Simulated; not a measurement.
HfGeO3:
```yaml
crystal:
  lattice:
    - [4.01590, 0.00000, 0.00000]
    - [0.00000, 4.01590, 0.00000]
    - [0.00000, 0.00000, 4.25186]
  atoms:
    - { symbol: Hf, position: [0.50000, 0.50000, 0.56782] }
    - { symbol: Ge, position: [0.00000, 0.00000, 0.19397] }
    - { symbol: O, position: [0.00000, 0.50000, 0.45562] }
    - { symbol: O, position: [0.50000, 0.00000, 0.45562] }
    - { symbol: O, position: [0.50000, 0.50000, 0.01716] }
```

Relaxed with r²SCAN. Special points in fractions of this cell's reciprocal vectors: Γ (0.000, 0.000, 0.000); X (0.000, 0.500, 0.000); M (0.500, 0.500, 0.000); Z (0.000, 0.000, 0.500); R (0.000, 0.500, 0.500); A (0.500, 0.500, 0.500).

Question: List the band energies nearest the valence-band maximum at these points for the unnamed program at the r²SCAN level (PAW).

Answer: In eV from the valence-band maximum; about four levels below and three above (degenerate sets whole), none deeper than 8.9 eV; points with the same levels are listed once.

```json
[
 {"k": "Γ", "below": "-2.25 -2.25 -1.15 -1.15 -0.71", "above": "3.29 4.15 5.90 5.90"},
 {"k": "X", "below": "-2.40 -1.07 -0.77 0.00", "above": "3.69 5.10 5.78"},
 {"k": "M", "below": "-1.78 -1.78 -1.76 -1.68 -0.86", "above": "4.40 5.12 5.12"},
 {"k": "Z", "below": "-2.51 -2.51 -1.23 -1.04 -1.04", "above": "1.66 4.26 6.04 6.04"},
 {"k": "R", "below": "-2.83 -1.02 -0.92 -0.47", "above": "4.02 4.75 5.06"},
 {"k": "A", "below": "-3.06 -1.67 -0.49 -0.49", "above": "5.46 5.65 5.65"}
]
```

Space group P4mm. The start of the workflow was typed in or built on a structure type; neither database checked (COD, Materials Project) lists it. Whether it is the stable phase at ambient conditions was not checked. Symmetry was held in the r²SCAN relaxation; its stability against distortions is not shown here. No spin polarisation was allowed. Spin–orbit coupling is left out wherever it is not named.

Potentials: the earlier of the program's two PAW sets. The files were generated under PBE; for other functionals the program regenerates the frozen cores, and for LDA and PBEsol the local potential too.
